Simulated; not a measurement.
Input:

Input:
```yaml
crystal:
  lattice:
    - [-2.9159, 2.9159, 1.59095]
    - [2.9159, -2.9159, 1.59095]
    - [2.9159, 2.9159, -1.59095]
  atoms:
    - { symbol: Sn, position: [0.75, 0.25, 0.5] }
    - { symbol: Sn, position: [0.0, 0.0, 0.0] }
kpoints:
  mp_grid: { grid: [12, 12, 12] }
basis: { xc_grid: 2 }
hamiltonian:
  xc: pbe
  pseudopotentials: { kind: paw }
scf:
  occupations: { method: gaussian, width: 0.1 }
relax:
  f_tol: 0.02
  max_steps: 150
  cell: {}
output: { eigenvalues: true }
```

Output (shortened):

```
Pseudopotential: Sn, paw, valence charge 14
Functional definition: PBE
Crystal: 2 atoms, lattice volume = 54.108 Å³
Basis set: ecut = 420 eV, 1061 PW (Γ), exchange–correlation on 60×60×60 points (8 copies of the dense FFT grid, shifted against one another)
Bands: 18, of which v1, the nominal top of the filled ones, is band 14 counted from 1 (13 counted from 0)
Symmetry: 16 space group operations
Space group: I41/amd (ITA 141), of the structure as read, at distance tolerance 3.8e-5 Å
k-points: 163 of 1728
SCF iter   1: F=—  HF=-12048.326572 eV  |F-HF|=—  |Δ(HF+E_count)|=         —  Δρ=1.07e-3  dr2=3.43e-4  ethr=1.77e-3  ⟨swp⟩=5.6  Hψ=14573  notcnv=0
preconditioner: auto → Kerker (q_TF=auto, 2.445 Å⁻¹)
SCF iter   2: F=—  HF=-12048.325564 eV  |F-HF|=—  |Δ(HF+E_count)|=   1.01e-3  Δρ=6.56e-4  dr2=1.81e-4  ethr=1.22e-6  ⟨swp⟩=2.0  Hψ=6483  notcnv=0
SCF iter   3: F=—  HF=-12048.325555 eV  |F-HF|=—  |Δ(HF+E_count)|=   9.86e-6  Δρ=3.67e-4  dr2=5.71e-5  ethr=6.47e-7  ⟨swp⟩=2.7  Hψ=5258  notcnv=0
SCF iter   4: F=—  HF=-12048.325585 eV  |F-HF|=—  |Δ(HF+E_count)|=   3.03e-5  Δρ=1.53e-4  dr2=7.18e-6  ethr=2.04e-7  ⟨swp⟩=2.0  Hψ=5199  notcnv=0
SCF iter   5: F=—  HF=-12048.325579 eV  |F-HF|=—  |Δ(HF+E_count)|=   5.74e-6  Δρ=5.45e-5  dr2=9.23e-7  ethr=2.56e-8  ⟨swp⟩=2.0  Hψ=4564  notcnv=0
SCF iter   6: F=-12048.325579 eV  HF=-12048.325579 eV  |F-HF|=4.05e-9  |Δ(HF+E_count)|=   6.22e-7  Δρ=4.72e-6  dr2=7.21e-9  ethr=3.57e-10  ⟨swp⟩=3.8  Hψ=13760  notcnv=0
SCF 1 converged in 6 iterations: F = -12048.325579 eV  dr2 = 7.21e-9
relax step   1: F+E_penalty+E_count = -12048.32557854 eV  Δ(F+E_penalty+E_count) = +0.000e0 eV  max|allowed force component| = 3.469e-18 eV/Å  Δτ_max = 0.0000 Å  P = +2.582 GPa  Ω = 54.108 Å³  (6 SCF iters, dr2 threshold 1.00e-7 eV, accepted)
Crystal: 2 atoms, lattice volume = 57.868 Å³
Basis set: ecut = 420 eV, 1129 PW (Γ), exchange–correlation on 60×60×60 points (8 copies of the dense FFT grid, shifted against one another)
iter 1 solved again at ethr=2.94e-6 eV; its pass at ethr=3.10e-3 eV (dr2=8.23e-4 eV) is discarded
SCF iter   1: F=—  HF=-12048.342105 eV  |F-HF|=—  |Δ(HF+E_count)|=         —  Δρ=1.49e-3  dr2=9.07e-4  ethr=2.94e-6  ⟨swp⟩=2.8  Hψ=20899  notcnv=0
preconditioner: auto → Kerker (q_TF=auto, 2.417 Å⁻¹)
SCF iter   2: F=—  HF=-12048.342232 eV  |F-HF|=—  |Δ(HF+E_count)|=   1.27e-4  Δρ=1.00e-3  dr2=4.08e-4  ethr=2.94e-6  ⟨swp⟩=1.0  Hψ=2934  notcnv=0
SCF iter   3: F=—  HF=-12048.342364 eV  |F-HF|=—  |Δ(HF+E_count)|=   1.33e-4  Δρ=1.67e-4  dr2=1.69e-5  ethr=1.46e-6  ⟨swp⟩=1.4  Hψ=3058  notcnv=0
SCF iter   4: F=—  HF=-12048.342367 eV  |F-HF|=—  |Δ(HF+E_count)|=   3.16e-6  Δρ=5.37e-5  dr2=2.42e-6  ethr=6.04e-8  ⟨swp⟩=2.4  Hψ=5175  notcnv=0
SCF iter   5: F=-12048.342368 eV  HF=-12048.342368 eV  |F-HF|=4.34e-8  |Δ(HF+E_count)|=   3.58e-7  Δρ=1.33e-5  dr2=1.82e-7  ethr=7.14e-10  ⟨swp⟩=4.0  Hψ=13099  notcnv=0
SCF 2 converged in 5 iterations: F = -12048.342368 eV  dr2 = 1.82e-7
relax step   2: F+E_penalty+E_count = -12048.34236776 eV  Δ(F+E_penalty+E_count) = -1.679e-2 eV  max|allowed force component| = 6.939e-18 eV/Å  Δτ_max = 0.0000 Å  P = -0.866 GPa  Ω = 57.868 Å³  energy of the carried Pulay correction = -7.580e-4 eV  (5 SCF …
Crystal: 2 atoms, lattice volume = 56.876 Å³
iter 1 solved again at ethr=1.54e-7 eV; its pass at ethr=3.10e-3 eV (dr2=4.32e-5 eV) is discarded
SCF iter   1: F=—  HF=-12048.345575 eV  |F-HF|=—  |Δ(HF+E_count)|=         —  Δρ=3.77e-4  dr2=5.68e-5  ethr=1.54e-7  ⟨swp⟩=3.2  Hψ=19772  notcnv=0
preconditioner: auto → Kerker (q_TF=auto, 2.424 Å⁻¹)
SCF iter   2: F=—  HF=-12048.345580 eV  |F-HF|=—  |Δ(HF+E_count)|=   5.08e-6  Δρ=2.53e-4  dr2=2.50e-5  ethr=1.54e-7  ⟨swp⟩=1.0  Hψ=2934  notcnv=0
SCF iter   3: F=—  HF=-12048.345586 eV  |F-HF|=—  |Δ(HF+E_count)|=   6.63e-6  Δρ=4.09e-5  dr2=9.72e-7  ethr=8.95e-8  ⟨swp⟩=1.1  Hψ=3007  notcnv=0
SCF iter   4: F=-12048.345587 eV  HF=-12048.345587 eV  |F-HF|=5.52e-9  |Δ(HF+E_count)|=   2.65e-7  Δρ=1.25e-5  dr2=1.23e-7  ethr=7.14e-10  ⟨swp⟩=5.8  Hψ=13364  notcnv=0
SCF 3 converged in 4 iterations: F = -12048.345587 eV  dr2 = 1.23e-7
relax step   3: F+E_penalty+E_count = -12048.34558651 eV  Δ(F+E_penalty+E_count) = -3.219e-3 eV  max|allowed force component| = 5.204e-18 eV/Å  Δτ_max = 0.0000 Å  P = -0.083 GPa  Ω = 56.876 Å³  energy of the carried Pulay correction = -5.629e-4 eV  (4 SCF …
Crystal: 2 atoms, lattice volume = 56.795 Å³
iter 1 solved again at ethr=1.01e-8 eV; its pass at ethr=3.10e-3 eV (dr2=2.83e-6 eV) is discarded
SCF iter   1: F=—  HF=-12048.345633 eV  |F-HF|=—  |Δ(HF+E_count)|=         —  Δρ=4.58e-5  dr2=1.24e-6  ethr=1.01e-8  ⟨swp⟩=3.0  Hψ=17639  notcnv=0
preconditioner: auto → Kerker (q_TF=auto, 2.425 Å⁻¹)
SCF iter   2: F=—  HF=-12048.345633 eV  |F-HF|=—  |Δ(HF+E_count)|=   7.94e-7  Δρ=3.14e-5  dr2=5.95e-7  ethr=4.45e-9  ⟨swp⟩=1.0  Hψ=2934  notcnv=0
SCF iter   3: F=-12048.345633 eV  HF=-12048.345633 eV  |F-HF|=9.53e-10  |Δ(HF+E_count)|=   6.74e-8  Δρ=3.77e-6  dr2=9.34e-9  ethr=9.21e-11  ⟨swp⟩=4.6  Hψ=13940  notcnv=0
SCF 4 converged in 3 iterations: F = -12048.345633 eV  dr2 = 9.34e-9
relax step   4: F+E_penalty+E_count = -12048.34563267 eV  Δ(F+E_penalty+E_count) = -4.615e-5 eV  max|allowed force component| = 2.602e-18 eV/Å  Δτ_max = 0.0000 Å  P = -0.014 GPa  Ω = 56.795 Å³  energy of the carried Pulay correction = -5.468e-4 eV  (3 SCF …
Crystal: 2 atoms, lattice volume = 56.795 Å³
Basis set: ecut = 420 eV, 1129 PW (Γ), exchange–correlation on 64×64×64 points (8 copies of the dense FFT grid, shifted against one another)
iter 1 solved again at ethr=1.07e-7 eV; its pass at ethr=3.10e-3 eV (dr2=3.01e-5 eV) is discarded
SCF iter   1: F=—  HF=-12048.346168 eV  |F-HF|=—  |Δ(HF+E_count)|=         —  Δρ=4.89e-5  dr2=2.33e-7  ethr=1.07e-7  ⟨swp⟩=2.8  Hψ=21777  notcnv=0
preconditioner: auto → Kerker (q_TF=auto, 2.425 Å⁻¹)
SCF iter   2: F=—  HF=-12048.346169 eV  |F-HF|=—  |Δ(HF+E_count)|=   1.37e-6  Δρ=2.41e-5  dr2=6.48e-8  ethr=8.33e-10  ⟨swp⟩=2.0  Hψ=5185  notcnv=0
SCF iter   3: F=—  HF=-12048.346169 eV  |F-HF|=—  |Δ(HF+E_count)|=   1.19e-7  Δρ=6.46e-6  dr2=1.12e-8  ethr=2.31e-10  ⟨swp⟩=3.0  Hψ=5253  notcnv=0
SCF iter   4: F=—  HF=-12048.346169 eV  |F-HF|=—  |Δ(HF+E_count)|=   5.05e-9  Δρ=8.34e-7  dr2=4.25e-10  ethr=4.00e-11  ⟨swp⟩=2.0  Hψ=3619  notcnv=0
SCF iter   5: F=—  HF=-12048.346169 eV  |F-HF|=—  |Δ(HF+E_count)|=  5.82e-11  Δρ=2.60e-7  dr2=3.16e-11  ethr=1.52e-12  ⟨swp⟩=2.0  Hψ=5221  notcnv=0
SCF iter   6: F=-12048.346169 eV  HF=-12048.346169 eV  |F-HF|=1.82e-12  |Δ(HF+E_count)|=  1.82e-12  Δρ=5.25e-8  dr2=1.14e-12  ethr=1.00e-12  ⟨swp⟩=5.7  Hψ=11757  notcnv=0
SCF 5 converged in 6 iterations: F = -12048.346169 eV  dr2 = 1.14e-12
relax step   5: F+E_penalty+E_count = -12048.34616926 eV  Δ(F+E_penalty+E_count) = -5.366e-4 eV  max|allowed force component| = 3.469e-18 eV/Å  Δτ_max = 0.0000 Å  P = -0.016 GPa  Ω = 56.795 Å³  stress off target by 1.66e-2 GPa  SCF on the basis re-selected at …
basis re-selected at this cell: Δ(F+E_penalty+E_count) = -5.366e-4 eV, ΔP = -0.002 GPa vs the last step
the relaxation is at rest under the 16 symmetry operations that the run kept from its start: a minimum is not shown …
SCF converged after 6 iterations
Free energy (F): -12048.346169 eV
Harris-Foulkes:  -12048.346169 eV  (|F-HF|=1.82e-12)
Internal energy: -12048.340934 eV  (E = F + TS)
E sigma→0 (E₀):  -12048.343552 eV
Entropy (-TS):   -0.005235 eV (-2.617 meV/atom)
Fermi energy:    10.069466 eV
--- Per-component energies (eV) ---
  E_band       = -181.209008
  E_kinetic    = 372.256001
  E_local      = -1762.114424  (includes V_loc(G=0)·N_el)
  E_nonlocal   = -64.871046
  E_hartree    = 1087.434932
  E_xc         = -764.830536
  E_vxc        = -191.658080  (∫ρ·V_xc dr)
  E_paw        = -8272.082606  (= ΣΔE_a)
  E_vpaw       = -709.691263  (= ΣTr[D̂ρ^β])
  E_aug_tail   = -0.000001  (compensation charges beyond the density's cutoff)
  E_ewald      = -2644.133255
  E_smearing   = -0.005235  (= −TS)
  E_closure    = 0.000000  (closes the sum)
  Σ components = -12048.346169   (vs F -12048.346169, Δ=0.00e0)
  [band-id]    e_kinetic+e_local+e_nonlocal+2·e_hartree+e_vxc+e_vpaw+e_augmentation_tail = -181.208949   (vs E_band -181.209008, Δ=5.83e-5)
--- Forces (eV/Å), atoms counted from 1 ---
  atom   1  Sn     0.00000000     0.00000000     0.00000000
  atom   2  Sn     0.00000000     0.00000000     0.00000000
  max |Σ_I F_I| component: 6.94e-18 eV/Å
--- Stress (GPa, compression-positive) ---
       -0.016031       0.000000       0.000000
        0.000000      -0.016031       0.000000
        0.000000       0.000000      -0.016564
  P = ⅓ Tr σ = -0.0162 GPa (-0.162 kbar)
--- Band table (eV; the first three rows and the last of 163) ---
  k-point 0: bands = ["-11.5247", "-11.4534", "-11.4125", "-11.4037", "-11.2749", "-11.2749", "-11.2653", "-11.2653", "-11.1888", "-11.0907", "-0.7290", "6.3018", "8.2121", "8.2121", "13.1126", "16.0687", "16.0687", "16.6263"]
  k-point 1: bands = ["-11.5197", "-11.4542", "-11.4084", "-11.4069", "-11.2773", "-11.2720", "-11.2639", "-11.2634", "-11.1917", "-11.0959", "-0.6689", "5.8373", "8.2832", "8.5649", "13.3917", "15.4824", "15.7230", "16.6480"]
  k-point 2: bands = ["-11.5048", "-11.4564", "-11.4157", "-11.3961", "-11.2847", "-11.2648", "-11.2605", "-11.2578", "-11.2004", "-11.1105", "-0.4887", "4.9363", "8.4955", "9.1638", "14.1954", "14.4928", "14.9388", "16.4564"]
  k-point 162: bands = ["-11.4643", "-11.4643", "-11.2893", "-11.2893", "-11.2838", "-11.2838", "-11.2725", "-11.2725", "-11.2615", "-11.2615", "2.6380", "2.6380", "5.5201", "5.5201", "14.9753", "14.9753", "19.0180", "19.0180"]
--- Relaxed structure (4 steps of the walk, 4 accepted, 1 SCFs on fresh bases) ---
  F+E_penalty+E_count = -12048.34616926 eV   max|allowed force component| = 3.469e-18 eV/Å   (the final SCF, on the basis selected at the relaxed cell)
  cell:  # Å, volume = 56.7947 Å³
    - [-2.9656985248012933, 2.9656985248012933, 1.6143351240242605]
    - [2.9656985248012933, -2.9656985248012933, 1.6143351240242605]
    - [2.9656985248012933, 2.9656985248012933, -1.6143351240242605]
  atoms:
    - { symbol: Sn, position: [0.75, 0.25000000000000006, 0.5] }
    - { symbol: Sn, position: [0.0, -7.135696010449281e-71, 0.0] }
```

Space group I4_1/amd (β-Sn type). The PBE relaxation kept the symmetry of its start. Spin–orbit coupling is left out wherever it is not named.

Potentials: the later of the program's two PAW sets.

The program is a plane-wave DFT code.
